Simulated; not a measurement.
Ti₂SiB₂ (Cmmm) was relaxed and computed twice (plane waves, PAW), once with PBEsol and once with r²SCAN.

```csv
,run 1,run 2
cell,"a = 3.0202 Å, b = 10.4488 Å, c = 3.4102 Å, α = 90.00°, β = 90.00°, γ = 90.00°","a = 3.023 Å, b = 10.410 Å, c = 3.360 Å, α = 90.00°, β = 90.00°, γ = 90.00°"
ΔH_f (eV/atom),-0.76,-0.81
B₀ by P(V) fit (GPa),200,204
```

Question: Which run used which functional?

Answer: Run 1 is r²SCAN, run 2 is PBEsol.

Typed or built starts, not in the databases checked: Ti2SiB2, Cmmm (Si on 2a, Ti on 4j, B on 4i). All cells were relaxed under the symmetry of their starts (and spin orders); stability against distortions was not tested throughout. Named crystals with no word on spin ran without spin polarisation.

Potentials: the earlier of the program's two PAW sets. The files were generated under PBE; for other functionals the program regenerates the frozen cores, and for LDA and PBEsol the local potential too.

The program is a plane-wave DFT code.

Formation energies count from the lowest solids of the elements computed at the same level, not from gases.
